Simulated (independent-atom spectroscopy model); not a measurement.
# AlGaCu₂Se₄: electron backscattering and penetration

Material: AlGaCu₂Se₄, density 5.019 g/cm³ (from a DFT-relaxed cell). Monte Carlo simulation with 6000 electron tracks, free-atom Dirac elastic cross sections and the Joy-Luo stopping power; no straggling, secondaries or channelling.

Beam tilt 60° from the normal.

```
beam (keV)  backscatter coefficient  mean exit energy / beam energy  depth holding 99 % of tracks (nm)  median deposition depth (nm)  radius holding 90 % of exits (nm)
         3                     0.49                            0.75                                 83                            20                                 51
         5                     0.51                            0.75                                180                            45                                110
        30                     0.53                            0.79                               3300                           900                               2100
```

Run: 0.88 s of CPU time on 1 thread of Intel(R) Xeon(R) Processor @ 2.60GHz (shared host), peak memory 0.87 GiB.
